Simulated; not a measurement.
BeSnN$_{2}$ in space group Pna2_1 (No. 33; Sn on 4a, Be on 4a, N on 4a, N on 4a) under volume change, plane-wave PAW r²SCAN, shape and atoms relaxed at each volume.

```json
[
 {"V (Å³/atom)": "9.951", "E − E(relaxed) (meV/atom)": "54.7", "P (GPa)": "19.23", "gap on the k-mesh (eV)": "2.04"},
 {"V (Å³/atom)": "10.279", "E − E(relaxed) (meV/atom)": "23.0", "P (GPa)": "11.84", "gap on the k-mesh (eV)": "1.96"},
 {"V (Å³/atom)": "10.607", "E − E(relaxed) (meV/atom)": "___", "P (GPa)": "___", "gap on the k-mesh (eV)": "___"},
 {"V (Å³/atom)": "10.935", "E − E(relaxed) (meV/atom)": "0.0", "P (GPa)": "0.00", "gap on the k-mesh (eV)": "1.79"},
 {"V (Å³/atom)": "11.263", "E − E(relaxed) (meV/atom)": "___", "P (GPa)": "___", "gap on the k-mesh (eV)": "___"},
 {"V (Å³/atom)": "11.591", "E − E(relaxed) (meV/atom)": "18.8", "P (GPa)": "-8.76", "gap on the k-mesh (eV)": "1.63"},
 {"V (Å³/atom)": "11.919", "E − E(relaxed) (meV/atom)": "40.4", "P (GPa)": "-12.23", "gap on the k-mesh (eV)": "1.55"}
]
```

Complete the blanks.


- 10.607, E − E(relaxed) (meV/atom): 5.5
- 10.607, P (GPa): 5.48
- 10.607, gap on the k-mesh (eV): 1.88
- 11.263, E − E(relaxed) (meV/atom): 4.9
- 11.263, P (GPa): -4.71
- 11.263, gap on the k-mesh (eV): 1.71

What does a third-order Birch–Murnaghan fit give for V₀, B₀ and B′?

V₀ = 10.94 Å³/atom, B₀ = 169 GPa, B′ = 4.0.

How does the gap respond to pressure near equilibrium?

dE_g/d ln V ≈ -2.7 eV, so dE_g/dP = −(dE_g/d ln V)/B₀ ≈ 16 meV/GPa (for the gap sampled on this mesh).

The start of the workflow was typed in or built on a structure type; neither database checked (COD, Materials Project) lists it. Its standing as an ambient phase is unchecked. Symmetry was held in the r²SCAN relaxation; its stability against distortions is not shown here. Spin–orbit coupling is left out wherever it is not named.

Potentials: the earlier of the program's two PAW sets. The files were generated under PBE; for other functionals the program regenerates the frozen cores, and for LDA and PBEsol the local potential too.
